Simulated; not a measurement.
## CsCl-type CmCu

Computed with an electronic-structure code (plane waves, PAW, 420 eV cutoff): PBE, scalar-relativistic, collinear spin, Γ-centred 10×10×10 mesh, 0.05 eV Gaussian smearing. The datasets are the program's generated set soft_2.

```
Cm Cu
1.0
     3.51891    0.00000    0.00000
     0.00000    3.51891    0.00000
     0.00000    0.00000    3.51891
Cm Cu
1 1
Cartesian
  0.0000 0.0000 0.0000
  1.7595 1.7595 1.7595
```

The cell came from substitution into a structure type; no database entry of this phase was matched, which doesn't show that none exists.

The geometry is fixed. Moments are started on Cm in several ways. q is the propagation vector of an order in a doubled cell, in units of this cell's reciprocal vectors; doubled cells take an equivalent mesh or are counted from a ferromagnetic run in the same cell, unless said otherwise. Energies count from the first row, the state in which the cell was relaxed.

The starts:
- ferromagnetic
- no spin polarisation
- antiparallel, q = (0, 0, 1/2)
- antiparallel, q = (0, 1/2, 1/2)
- antiparallel, q = (1/2, 1/2, 1/2)

(1) Which start ends lowest?

Answer:

(1) Lowest: antiparallel, q = (0, 1/2, 1/2).

| start | largest typed moment (μB) | ΔE (meV/atom) | gap on the mesh (eV) | P (GPa) | final spin moments (μB) |
| --- | --- | --- | --- | --- | --- |
| ferromagnetic | 7.38 | 0.0 | metal | 0.0 | Cm 6.69 |
| no spin polarisation | 0.00 | 2392.3 | metal | -9.1 | none |
| antiparallel, q = (0, 0, 1/2) | 7.00 | -0.4 | metal | 0.0 | Cm 6.72, -6.72 |
| antiparallel, q = (0, 1/2, 1/2) | 7.00 | -20.2 | metal | -0.1 | Cm 6.76, -6.76 |
| antiparallel, q = (1/2, 1/2, 1/2) | 7.00 | -6.1 | metal | 0.0 | Cm 6.70, -6.70 |

The program noted a lower state or an instability beside: antiparallel, q = (0, 0, 1/2). The lower rows of the table may be what it saw.

The row without spin polarisation prices the pairing of the open shell's electrons, not a magnetic ordering energy.

Only orders that fit these small cells were tried, so the real crystal's order may be another.

Without a U the 5f levels of Cm lie too near the Fermi level, so their share of the states there, and what hangs on it, is overstated. These numbers lack spin–orbit coupling. Site moments are of spin, integrated over atomic spheres.

A lower state of the open shells can't be excluded.

Cost: 7 of the runs behind this (inputs of 2 to 4 atoms) needed 1 to 80 s of wall time each (median 8.7 s), on 2 threads (processor not recorded). The program was a development build.
